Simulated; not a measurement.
**Sensitivity of the gradients in CsH₅N₂ to the input**

Cell: a Materials Project structure (computed, not necessarily an observed phase), taken as it stands.

Space group Pnma (No. 62); a = 7.1754, b = 5.3233, c = 9.9280 Å.

| site | Wyckoff | site symmetry | x | y | z |
| --- | --- | --- | --- | --- | --- |
| Cs | 4c | .m. | 0.2798 | 0.2500 | 0.9288 |
| H5 | 4c | .m. | 0.2134 | 0.2500 | 0.6315 |
| H9 | 4c | .m. | 0.3746 | 0.2500 | 0.5207 |
| H13 | 4c | .m. | 0.3656 | 0.2500 | 0.2442 |
| H17 | 8d | 1 | 0.5507 | 0.4075 | 0.2937 |
| N25 | 4c | .m. | 0.3560 | 0.2500 | 0.6231 |
| N29 | 4c | .m. | 0.0075 | 0.2500 | 0.2591 |

One atom of each set is listed.

Reference run. Level of theory: DFT, PBE, plane waves and PAW, scalar-relativistic, 420 eV cutoff, Γ-centred 4×5×3 k-points, Fermi–Dirac smearing 0.02 eV.

Q: The input is changed as follows: `kpoints.mp_grid.grid`: [4, 5, 3] → [3, 3, 2]; `hamiltonian.xc`: pbe → r2scan. What happens to V_zz (10²¹ V/m²) and η?

A: 

| site | V_zz reference | η reference | V_zz changed | η changed |
| --- | --- | --- | --- | --- |
| Cs | -5.76 | 0.17 | -5.94 | 0.13 |
| H5 | 3.82 | 0.13 | 3.79 | 0.14 |
| H9 | 3.76 | 0.12 | 3.73 | 0.13 |
| H13 | 3.71 | 0.10 | 3.67 | 0.10 |
| H17 | 2.81 | 0.13 | 2.74 | 0.14 |
| N25 | -7.15 | 0.78 | -7.63 | 0.76 |
| N29 | -6.68 | 0.29 | -6.92 | 0.29 |

The largest change of V_zz is on N25, from -7.15 to -7.63. In per cent, |V_zz| changes by +3 on Cs, -2 to -1 on H, +4 to +7 on N (all sites that start above 0.5). The cutoff that the program takes moves with it, from 420 to 500 eV. SCF iterations: 7 and 8. 

On the reference run: The largest force is 0.3 eV/Å, so the atoms aren't at the calculated equilibrium and relaxing them would move these values. Without spin–orbit coupling (the program notes it for Cs) the gradients can shift by some per cent, and by up to a factor of two, as the program warns. The lattice is static: at room temperature NH₃ may turn and average the couplings of its hydrogen.

Of two timed runs behind this (inputs of 32 atoms), the shorter took 56 s of wall time and the longer 58 s, on one thread of Arm Neoverse V2. Launch command: `dft run input.yaml --threads 1 --pin off --max-ram 2560MiB --backend cpu --events-out ev --progress --plain --runs-dir out`. The hosts were shared, and the program was a development build.
